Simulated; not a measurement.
The relaxed structure here is a generated cell of Pd: the first start was made by placing the elements on the sites of a structure type, and the end was not matched to a known phase here, so it may be hypothetical. Known forms of Pd include space group No. 225.

The end point of a relaxation of Pd. Calculation: PBEsol (plane waves to 420 eV, PAW, scalar-relativistic).

```cif
data_Pd
_chemical_formula_sum 'Pd1'
_space_group_name_H-M_alt 'P 1'
_space_group_IT_number 1
_cell_length_a 2.64658
_cell_length_b 2.64658
_cell_length_c 2.59328
_cell_angle_alpha 90.000
_cell_angle_beta 90.000
_cell_angle_gamma 120.000
loop_
_space_group_symop_operation_xyz
  'x, y, z'
loop_
_atom_site_label
_atom_site_type_symbol
_atom_site_fract_x
_atom_site_fract_y
_atom_site_fract_z
_atom_site_occupancy
Pd1 Pd 0.00000 0.00000 0.00000 1
```

Question: Determine the symmetry and give the standard cell with its independent sites.

Answer: Space group P6/mmm (No. 191); a = b = 2.6466 Å, c = 2.5933 Å, α = β = 90.00°, γ = 120.00°

| atom | site | symmetry | x | y | z |
|---|---|---|---|---|---|
| Pd | 1a | 6/mmm | 0.0000 | 0.0000 | 0.0000 |

This is the AFLOW prototype A_hP1_191_a (A_f, as in Sn).

Question: Give the shortest distances between elements (the closest pairs, up to four, under 3.6 Å).

Answer: Pd–Pd 2.59 Å.

The volume per atom comes out as 15.73 Å³ and the density is 11.23 g/cm³. The band gap comes out as zero (metallic) and the density of states at the Fermi level is about 1.1 states/eV/atom (0.05 eV Fermi–Dirac broadening, 20×20×18 k-mesh).

No spin polarisation in the result.

The run could not lose the symmetry of its start: the end is stationary, and may be a saddle point rather than a minimum.

It was reached from a disturbed copy of a Pm-3m (No. 221) cell (simple cubic type), against which it lies -0.30 eV/atom.
